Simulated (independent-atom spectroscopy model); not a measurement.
Simulated ion backscattering from a thin film (Rutherford cross sections with L'Ecuyer screening, mean atomic weights, no energy loss or resonances); ideal resolution, and atoms about as light as the ion give no peak. Conditions: 2 MeV ⁴He ions, scattering angle 150°.

Q: Which composition gives this spectrum?

```csv
energy (keV),relative intensity
770,4.4
1463,12.2
1813,100.0
```

In this model the signal per atom, relative to the largest, is 0.0146 for the peak at 770, 0.122 for the peak at 1463, 1.00 for the peak at 1813.

A. EuTiO₃
B. Eu₄Ti₃O₁₀
C. Eu₃Ti₂O₇
D. Eu₂TiO₄

A: A. Assignments: 770 O, 1463 Ti, 1813 Eu. Intensity over signal per atom gives O 4.4/0.0146 ≈ 300, Ti 12.2/0.122 ≈ 100, Eu 100.0/1.00 ≈ 100, in the ratio 3 : 1 : 1.
